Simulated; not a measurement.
Crystals of one space group, with the same kinds of sites and like axis ratios (Cmcm), relaxed and computed with PBEsol (plane waves, PAW). In AgW the two elements are swapped: Ag sits where W sits in the other three, and W on the other site.

```tsv
crystal	a (Å)	V (Å³/atom)	ΔH_f (eV/atom)
RuW	2.750	14.69	0.18
AgW	2.687	16.35	0.71
IrW	2.755	15.01	-0.13
PtW	___	___	___
```

**Question.** Some entries are withheld; supply them.

**Answer.** 
- PtW, a (Å): 2.687
- PtW, V (Å³/atom): 15.22
- PtW, ΔH_f (eV/atom): -0.20

Typed or built starts, not in the databases checked: RuW, Cmcm (W on 4c, Ru on 4c); AgW, Cmcm (Ag on 4c, W on 4c); IrW, Cmcm (W on 4c, Ir on 4c); PtW, Cmcm (W on 4c, Pt on 4c). All cells were relaxed under the symmetry of their starts (and spin orders); stability against distortions was not tested throughout. Named crystals with no word on spin ran without spin polarisation. Spin–orbit coupling is left out wherever it is not named.

Potentials: the earlier of the program's two PAW sets. The files were generated under PBE; for other functionals the program regenerates the frozen cores, and for LDA and PBEsol the local potential too.

Formation energies count from the lowest solids of the elements computed at the same level, not from gases.
